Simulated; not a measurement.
Data:

LiTaO3:
```
CELL_PARAMETERS angstrom
      2.56838     1.48286     4.60019
     -2.56838     1.48286     4.60019
      0.00000    -2.96571     4.60019
ATOMIC_POSITIONS crystal
  Li 0.28272 0.28272 0.28272
  Li 0.78272 0.78272 0.78272
  Ta 0.99972 0.99972 0.99972
  Ta 0.49972 0.49972 0.49972
  O  0.61569 0.22495 0.86511
  O  0.22495 0.86511 0.61569
  O  0.86511 0.61569 0.22495
  O  0.11569 0.36511 0.72495
  O  0.72495 0.11569 0.36511
  O  0.36511 0.72495 0.11569
```

This is the r²SCAN-relaxed structure.

**Question.** All from r²SCAN in a plane-wave PAW code, unless another level is named. Estimate the gap with spin–orbit coupling.

**Answer.** 4.23 eV.

**Question.** Next, the formation energy from the elements (no fitted shifts)?

**Answer.** -2.92 eV/atom.

**Question.** Next, the band gap?

**Answer.** 4.35 eV (smallest direct gap 4.38 eV).

**Question.** Predict the weight of the conduction-edge state by species (Voronoi cells).

**Answer.** Ta 69 %, O 30 %.

Space group R3c. The r²SCAN relaxation kept the symmetry of its start; of distortions, only those at the zone centre were tested. No spin polarisation was allowed. The references are the lowest solids computed at this level, not always the standard phases (solids in place of the gases). Scalar-relativistic: spin–orbit coupling is off unless named, which matters more the heavier the elements.

Potentials: the later of the program's two PAW sets.
